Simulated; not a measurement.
Ta2GeB2:
```yaml
crystal:
  lattice:
    - [3.17392, 0.00000, 0.00000]
    - [-1.58696, 2.74869, 0.00000]
    - [0.00000, 0.00000, 6.99366]
  atoms:
    - { symbol: Ta, position: [0.33333, 0.66667, 0.72153] }
    - { symbol: Ta, position: [0.33333, 0.66667, 0.27847] }
    - { symbol: Ge, position: [0.00000, 0.00000, 0.00000] }
    - { symbol: B, position: [0.00000, 0.00000, 0.50000] }
    - { symbol: B, position: [0.66667, 0.33333, 0.50000] }
```

Relaxed with r²SCAN. Special points in fractions of this cell's reciprocal vectors: Γ (0.000, 0.000, 0.000); M (0.500, 0.000, 0.000); K (0.333, 0.333, 0.000); A (0.000, 0.000, 0.500); L (0.500, 0.000, 0.500); H (0.333, 0.333, 0.500).

**Question.** List the band energies nearest the Fermi level at these points for the unnamed program at the r²SCAN level (PAW).

**Answer.** In eV from the Fermi level; about four levels below and three above (degenerate sets whole), none deeper than 8.9 eV; points with the same levels are listed once.

```tsv
k	below	above
Γ	-0.97 -0.97 -0.22 -0.22	2.09 2.34 2.34
M	-5.25 -4.24 -3.54 -2.45	0.64 1.51 2.82
K	-3.90 -3.48 -2.99 -0.80	1.12 1.28 2.47
A	-0.74 -0.74 -0.59 -0.59	1.29 1.77 1.77
L	-3.94 -3.91 -2.45 -0.46	1.43 3.23 3.71
H	-3.90 -3.90 -3.78 -1.53	1.84 3.33 3.46
```

Space group P-6m2. The start of the workflow was typed in or built on a structure type; neither database checked (COD, Materials Project) lists it. Whether it is the stable phase at ambient conditions was not checked. The cell was relaxed with r²SCAN under the symmetry of its start; whether a distortion lowers the energy is not shown. No spin polarisation was allowed. Spin–orbit coupling is left out wherever it is not named.

Potentials: the earlier of the program's two PAW sets. The files were generated under PBE; for other functionals the program regenerates the frozen cores, and for LDA and PBEsol the local potential too.
